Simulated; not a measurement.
Given:

SiRu:
```yaml
crystal:
  lattice:
    - [2.89318, 0.00000, 0.00000]
    - [0.00000, 2.89318, 0.00000]
    - [0.00000, 0.00000, 2.89318]
  atoms:
    - { symbol: Si, position: [0.50000, 0.50000, 0.50000] }
    - { symbol: Ru, position: [0.00000, 0.00000, 0.00000] }
```

This is the LDA-relaxed structure.

Task: All from DFT-LDA with PAW potentials, unless another level is named. Give the electronic character.

Result: metallic (no gap).

Task: Give the formation energy from the elements (no fitted shifts).

Result: -0.71 eV/atom.

Task: And the density of states at the Fermi level?

Result: 0.10 states/eV per atom (mean over ±0.08 eV).

Space group Pm-3m (CsCl type). The workflow started from a Materials Project entry (that database holds measured and hypothetical structures alike); the Crystallography Open Database copy checked does not list it. Its standing as an ambient phase is unchecked. The cell was relaxed with LDA under the symmetry of its start; its stability against distortions is not shown here. No spin polarisation was allowed. The references are the lowest solids computed at this level, not always the standard phases. Spin–orbit coupling is left out wherever it is not named.

Potentials: the earlier of the program's two PAW sets. The files were generated under PBE; for other functionals the program regenerates the frozen cores, and for LDA and PBEsol the local potential too.
